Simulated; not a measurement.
ZrO2:
```yaml
crystal:
  lattice:
    - [10.20614, 0.00000, 0.00000]
    - [0.00000, 3.42690, 0.00000]
    - [0.00000, 0.00000, 3.76608]
  atoms:
    - { symbol: Zr, position: [0.88112, 0.75000, 0.75048] }
    - { symbol: Zr, position: [0.11888, 0.25000, 0.24952] }
    - { symbol: Zr, position: [0.61888, 0.25000, 0.25048] }
    - { symbol: Zr, position: [0.38112, 0.75000, 0.74952] }
    - { symbol: O, position: [0.21653, 0.75000, 0.40478] }
    - { symbol: O, position: [0.78347, 0.25000, 0.59522] }
    - { symbol: O, position: [0.28347, 0.25000, 0.90478] }
    - { symbol: O, position: [0.71653, 0.75000, 0.09522] }
    - { symbol: O, position: [0.47440, 0.75000, 0.25991] }
    - { symbol: O, position: [0.52560, 0.25000, 0.74009] }
    - { symbol: O, position: [0.02560, 0.25000, 0.75991] }
    - { symbol: O, position: [0.97440, 0.75000, 0.24009] }
```

Relaxed with LDA.

Problem. Give the optical modes at the zone centre with their infrared activity from DFPT, LDA in a plane-wave PAW code.

Solution. Transverse frequencies, without the LO–TO term; a row sums one degenerate level.

```tsv
ω (cm⁻¹)	degeneracy	IR ((D/Å)²/amu)	activity	symmetry
108	1	0.00	IR-inactive	B3g
117	1	0.00	IR-inactive	Ag
122	1	0.15	IR	B3u
123	1	0.00	IR-inactive	Au
159	1	14.39	IR	B1u
161	1	0.00	IR-inactive	B1g
189	1	0.00	IR-inactive	Ag
206	1	0.00	IR-inactive	B2g
240	1	4.84	IR	B1u
242	1	0.00	IR-inactive	B2g
261	1	54.64	IR	B2u
263	1	0.00	IR-inactive	Au
300	1	71.45	IR	B3u
336	1	0.00	IR-inactive	Ag
343	1	0.00	IR-inactive	Ag
379	1	0.00	IR-inactive	B2g
421	1	0.00	IR-inactive	B3g
433	1	71.21	IR	B2u
434	1	3.96	IR	B3u
438	1	90.65	IR	B1u
458	1	0.00	IR-inactive	B1g
463	1	0.00	IR-inactive	B2g
469	1	0.00	IR-inactive	B3g
487	1	29.98	IR	B3u
525	1	8.76	IR	B1u
575	1	0.00	IR-inactive	Ag
577	1	0.00	IR-inactive	Au
578	1	0.00	IR-inactive	B1g
635	1	0.00	IR-inactive	B2g
642	1	0.00	IR-inactive	Ag
643	1	1.21	IR	B1u
683	1	4.85	IR	B3u
740	1	0.00	IR-inactive	B2g
```

Problem. How high does the top mode go among those that the LO–TO term moves?

Solution. 737 cm⁻¹ for q along x, 713 cm⁻¹ for q along y, 736 cm⁻¹ for q along z.

Space group Pnma. The workflow started from a Materials Project entry (that database holds measured and hypothetical structures alike); the Crystallography Open Database copy checked does not list it. It is not the phase usual at ambient conditions (space group No. 14). The LDA relaxation kept the symmetry of its start; phonons on a q-mesh show no instability. The run is not spin-polarised.

Potentials: the later of the program's two PAW sets.
